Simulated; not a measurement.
Vacancy hop by nudged elastic band: NbBr4

Input:

```yaml
crystal:
  lattice:
    - [0.0, 14.288852, 0.0]
    - [4.103631, -3.572213, 4.653273]
    - [4.463095, 3.572213, -4.653273]
  atoms:
    - { symbol: Nb, position: [0.10791942, -0.0006137, -0.00033184] }
    - { symbol: Nb, position: [0.39051494, 7.441e-05, -9.73e-06] }
    - { symbol: Br, position: [0.10953683, 0.25429089, 0.81450645] }
    - { symbol: Br, position: [0.39069193, 0.73557071, 0.17785847] }
    - { symbol: Br, position: [0.14513462, 0.7520481, 0.69448552] }
    - { symbol: Br, position: [0.12153325, 0.2565022, 0.30359877] }
    - { symbol: Br, position: [0.353266, 0.25054114, 0.30538683] }
    - { symbol: Br, position: [0.37826446, 0.74582406, 0.69707477] }
    - { symbol: Br, position: [0.34793102, 0.22390367, 0.83571505] }
    - { symbol: Br, position: [0.15448474, 0.78213369, 0.16784341] }
    - { symbol: Nb, position: [0.60520884, -0.00164622, 0.00382729] }
    - { symbol: Nb, position: [0.89377182, -0.00027303, -0.00419905] }
    - { symbol: Br, position: [0.61087625, 0.25943619, 0.81826322] }
    - { symbol: Br, position: [0.89232146, 0.74536108, 0.17792929] }
    - { symbol: Br, position: [0.64383419, 0.748744, 0.69661676] }
    - { symbol: Br, position: [0.85372667, 0.25162596, 0.30564059] }
    - { symbol: Br, position: [0.88417195, 0.7462192, 0.68865013] }
    - { symbol: Br, position: [0.84627073, 0.22263849, 0.83436644] }
    - { symbol: Br, position: [0.65189185, 0.78117235, 0.17324887] }
kpoints:
  mp_grid: { grid: [2, 2, 2] }
magnetization:
  spin_polarized: false
scf:
  occupations: { method: fermi_dirac, width: 0.1 }
hamiltonian:
  pseudopotentials: { kind: paw }
  xc: pbe
basis:
  ecutwfc: 420
neb:
  images: 5
  relax_end_points: true
  climbing: true
  f_tol: 0.1
  max_iterations: 40
  order_check: false
  final_atoms:
    - { symbol: Nb, position: [0.10791942, -0.0006137, -0.00033184] }
    - { symbol: Nb, position: [0.39051494, 7.441e-05, -9.73e-06] }
    - { symbol: Br, position: [0.10953683, 0.25429089, 0.81450645] }
    - { symbol: Br, position: [0.39069193, 0.73557071, 0.17785847] }
    - { symbol: Br, position: [0.14513462, 0.7520481, 0.69448552] }
    - { symbol: Br, position: [0.12153325, 0.2565022, 0.30359877] }
    - { symbol: Br, position: [0.353266, 0.25054114, 0.30538683] }
    - { symbol: Br, position: [0.37826446, 0.74582406, 0.69707477] }
    - { symbol: Br, position: [0.34793102, 0.22390367, 0.83571505] }
    - { symbol: Br, position: [0.15448474, 0.78213369, 0.16784341] }
    - { symbol: Nb, position: [0.60520884, -0.00164622, 0.00382729] }
    - { symbol: Nb, position: [0.89377182, -0.00027303, -0.00419905] }
    - { symbol: Br, position: [0.61087625, 0.25943619, 0.81826322] }
    - { symbol: Br, position: [0.61789009, 0.25049462, 0.306953] }
    - { symbol: Br, position: [0.64383419, 0.748744, 0.69661676] }
    - { symbol: Br, position: [0.85372667, 0.25162596, 0.30564059] }
    - { symbol: Br, position: [0.88417195, 0.7462192, 0.68865013] }
    - { symbol: Br, position: [0.84627073, 0.22263849, 0.83436644] }
    - { symbol: Br, position: [0.65189185, 0.78117235, 0.17324887] }
```

Launch command:

```bash
dft run input.yaml --threads 4 --pin off --max-ram 8192MiB --backend cpu --events-out ev --progress --plain --runs-dir out
```

Origin of the cell: a database entry, scaled a little.

The cell is 2×1×1 cells of NbBr4 with one Br taken out; atom 14 (Br) hops into the empty site, 3.66 Å away before the end points are relaxed. All atoms were shaken by about 0.02 Å first.

Output (shortened):

```
Warning: neb: disabling space-group detection — the band's intermediate images generally break the endpoint symmetry, so no spatial operation reduces the k-mesh or symmetrises the density, ex […]
Pseudopotentials: kind: paw
Pseudopotential: Nb, paw, valence charge 13, recommended cutoff 420 eV (normal), Nb.paw
Pseudopotential: Br, paw, valence charge 7, recommended cutoff 420 eV (normal), Br.paw
Functional definition: PBE
  exchange = pbe_x(kappa = kappa, mu = beta*pi^2/3)
  correlation = pbe_c(beta = beta)
parallel-image band execution: 4 concurrent image workers
NEB image 0
Crystal: 19 atoms, lattice volume = 569.601 Å³
Basis set: ecut = 420 eV, 11121 PW (Γ), exchange–correlation on 192×96×100 points (8 copies of the dense FFT grid, shifted against one another)
Bands: 98, of which v1, the nominal top of the filled ones, is band 79 counted from 1 (78 counted from 0)
[… 6 lines left out …]
Initial density: superposition of atomic densities (neutral atoms: chi_scale 0, normalization atom), corrected by the library's trained network
Functional: x = pbe(κ = 0.804, μ = 0.219515), c = pbe(β = 0.066725)
SCF iter   1: F=—  HF=-59972.571457 eV  Δρ=3.41e-3  dr2=1.03e-1
SCF iter   2: F=—  HF=-59972.578147 eV  Δρ=2.44e-3  dr2=5.56e-2  defer=3
SCF iter   3: F=—  HF=-59972.568734 eV  Δρ=6.80e-4  dr2=7.74e-3  defer=3
[… 3 lines left out …]
SCF iter   7: F=—  HF=-59972.568142 eV  Δρ=1.53e-5  dr2=3.10e-6  defer=3
SCF iter   8: F=—  HF=-59972.568142 eV  Δρ=4.39e-6  dr2=2.36e-7  defer=3
SCF iter   9: F=-59972.568142 eV  HF=-59972.568142 eV  Δρ=1.82e-6  dr2=2.46e-8
NEB iter   1: max|band force component| = 1.067e0 eV/Å  barrier→ = 2.9244 eV  barrier← = 1.4441 eV  Δτ_max = 0.2000 Å  (69 SCF iters)
NEB iter   2: max|band force component| = 7.112e-1 eV/Å  barrier→ = 2.5481 eV  barrier← = 1.0678 eV  Δτ_max = 0.2000 Å  (53 SCF iters)
NEB iter   3: max|band force component| = 1.351e0 eV/Å  barrier→ = 2.3187 eV  barrier← = 0.8384 eV  Δτ_max = 0.1000 Å  (54 SCF iters)
NEB iter   4: max|band force component| = 7.060e-1 eV/Å  barrier→ = 2.1939 eV  barrier← = 0.7137 eV  CI = image 4  Δτ_max = 0.1997 Å  (46 SCF iters)
NEB iter   5: max|band force component| = 4.686e-1 eV/Å  barrier→ = 2.3653 eV  barrier← = 0.8850 eV  CI = image 4  Δτ_max = 0.1982 Å  (46 SCF iters)
NEB iter   6: max|band force component| = 4.938e-1 eV/Å  barrier→ = 2.3955 eV  barrier← = 0.9152 eV  CI = image 4  Δτ_max = 0.0599 Å  (45 SCF iters)
NEB iter   7: max|band force component| = 1.999e-1 eV/Å  barrier→ = 2.3769 eV  barrier← = 0.8966 eV  CI = image 4  Δτ_max = 0.0840 Å  (41 SCF iters)
NEB iter   8: max|band force component| = 1.361e-1 eV/Å  barrier→ = 2.3616 eV  barrier← = 0.8814 eV  CI = image 4  Δτ_max = 0.0605 Å  (41 SCF iters)
NEB iter   9: max|band force component| = 1.450e-1 eV/Å  barrier→ = 2.3562 eV  barrier← = 0.8759 eV  CI = image 4  Δτ_max = 0.0305 Å  (41 SCF iters)
NEB iter  10: max|band force component| = 1.046e-1 eV/Å  barrier→ = 2.3500 eV  barrier← = 0.8697 eV  CI = image 4  Δτ_max = 0.0305 Å  (40 SCF iters)
NEB iter  11: max|band force component| = 7.517e-2 eV/Å  barrier→ = 2.3465 eV  barrier← = 0.8662 eV  CI = image 4  Δτ_max = 0.0304 Å  (37 SCF iters)
NEB iter  12: max|band force component| = 7.517e-2 eV/Å  barrier→ = 2.3433 eV  barrier← = 0.8631 eV  CI = image 4  Δτ_max = 0.0273 Å  (7 SCF iters)
NEB iter  13: max|band force component| = 1.101e-1 eV/Å  barrier→ = 2.3403 eV  barrier← = 0.8601 eV  CI = image 4  Δτ_max = 0.0305 Å  (6 SCF iters)
NEB iter  14: max|band force component| = 9.066e-2 eV/Å  barrier→ = 2.3378 eV  barrier← = 0.8576 eV  CI = image 4  Δτ_max = 0.0300 Å  (34 SCF iters)
NEB iter  15: max|band force component| = 1.280e-1 eV/Å  barrier→ = 2.3352 eV  barrier← = 0.8549 eV  CI = image 4  Δτ_max = 0.0305 Å  (7 SCF iters)
NEB iter  16: max|band force component| = 1.014e-1 eV/Å  barrier→ = 2.3329 eV  barrier← = 0.8526 eV  CI = image 4  Δτ_max = 0.0305 Å  (35 SCF iters)
NEB iter  17: max|band force component| = 7.789e-2 eV/Å  barrier→ = 2.3311 eV  barrier← = 0.8508 eV  CI = image 4  Δτ_max = 0.0303 Å  (37 SCF iters)
NEB iter  18: max|band force component| = 1.001e-1 eV/Å  barrier→ = 2.3294 eV  barrier← = 0.8491 eV  CI = image 4  Δτ_max = 0.0610 Å  (7 SCF iters)
NEB iter  19: max|band force component| = 8.597e-2 eV/Å  barrier→ = 2.3276 eV  barrier← = 0.8474 eV  CI = image 4  Δτ_max = 0.0383 Å  (39 SCF iters)
NEB iter  20: max|band force component| = 1.010e-1 eV/Å  barrier→ = 2.3259 eV  barrier← = 0.8457 eV  CI = image 4  Δτ_max = 0.0607 Å  (7 SCF iters)
NEB iter  21: max|band force component| = 9.825e-2 eV/Å  barrier→ = 2.3245 eV  barrier← = 0.8443 eV  CI = image 4  Δτ_max = 0.0000 Å  (37 SCF iters)
--- NEB band (7 images, 21 band iterations, 729 SCF iterations, 121 more in tests of the images' electronic states and relaxations of end points) ---
  forward barrier  = 2.324528 eV
  backward barrier = 0.844286 eV
  lagrangian_above_aufbau_ev (what the smearing adds, to first order; not taken off the barriers): saddle image -0.107402 eV, end points -0.155615 and -0.141242 eV
  climbing image's point = of an order that was not read
  energies are F+E_penalty+E_count in eV, relative to image 0
  image     s (Å)  Δ vs image 0  max|band force component| (eV/Å)
      0    0.0000      0.000000                                 —
      1    0.8648      0.144386                          7.355e-2
      2    1.7292      0.810480                          9.825e-2
      3    2.5936      1.754562                          7.040e-2
  *   4    3.4589      2.324528                          1.964e-2
      5    4.7298      1.673905                          7.259e-2
      6    6.0004      1.480242                                 —
```

The converged band:

| image | path over all atoms (Å) | ΔF (eV) | Br x | y | z (Å) |
| --- | --- | --- | --- | --- | --- |
| 0 | 0.00 | 0.000 | 3.98 | 10.65 | 2.63 |
| 1 | 0.86 | 0.144 | 3.84 | 10.60 | 2.51 |
| 2 | 1.73 | 0.810 | 3.56 | 10.31 | 2.26 |
| 3 | 2.59 | 1.755 | 3.25 | 9.76 | 1.90 |
| 4 | 3.46 | 2.325 | 2.84 | 9.35 | 1.45 |
| 5 | 4.73 | 1.674 | 2.53 | 9.06 | 0.59 |
| 6 | 6.00 | 1.480 | 2.50 | 8.91 | -0.11 |

Highest image (4), forces in eV/Å:

```xyz
19
Lattice="0.000 14.289 0.000 4.104 -3.572 4.653 4.463 3.572 -4.653" Properties=species:S:1:pos:R:3:forces:R:3 pbc="T T T" image=4
Nb   -0.044    1.799   -0.106   -0.001    0.000    0.000
Nb    0.142    5.615    0.194   -0.001   -0.001    0.002
Br    4.418    3.585   -2.966    0.006   -0.001   -0.003
Br    4.514    3.613    2.872    0.000    0.003   -0.002
Br    6.118    1.764   -0.451    0.011   -0.001   -0.008
Br    2.356    1.774   -0.543    0.009   -0.007    0.010
Br    2.609    5.317    0.244   -0.010   -0.005    0.006
Br    6.237    5.376    0.166   -0.009    0.019   -0.004
Br    4.515    6.976   -2.784    0.009   -0.003    0.000
Br    4.097    0.227    2.792    0.013   -0.002    0.000
Nb    0.156    8.599    0.303    0.008    0.005    0.002
Nb   -0.293   12.645   -0.330   -0.007    0.004   -0.004
Br    4.549   10.579   -2.307    0.000   -0.001    0.001
Br    2.843    9.345    1.454   -0.010   -0.005    0.003
Br    6.297    8.732    0.299    0.001   -0.008   -0.008
Br    2.156   12.809   -0.634   -0.004    0.020    0.011
Br    5.836   12.582    0.098   -0.008   -0.004   -0.011
Br    4.404   14.546   -2.980   -0.005   -0.001    0.000
Br    4.261    6.812    3.036   -0.002   -0.012    0.004
```

Barrier of this path: 2.32 eV forwards, 0.84 eV backwards, after 21 band iterations.

Caveats: no moments, though an odd count or open d shells may carry them; the k mesh is coarse if the cell is a metal; a small cell with a neutral vacancy and no spin, whose shape can make like sites unlike; the cell is held at a rescaled volume, and strain moves barriers; the hop was drawn among near neighbours and need not be the easiest path; few images and a loose tolerance, and neither the top nor the ends were tested for their order; another atom moves far along the path.

The run took 28 min on 4 threads of Arm Neoverse N1, on a shared host, peak memory 3.1 GiB, from the program's own first density.
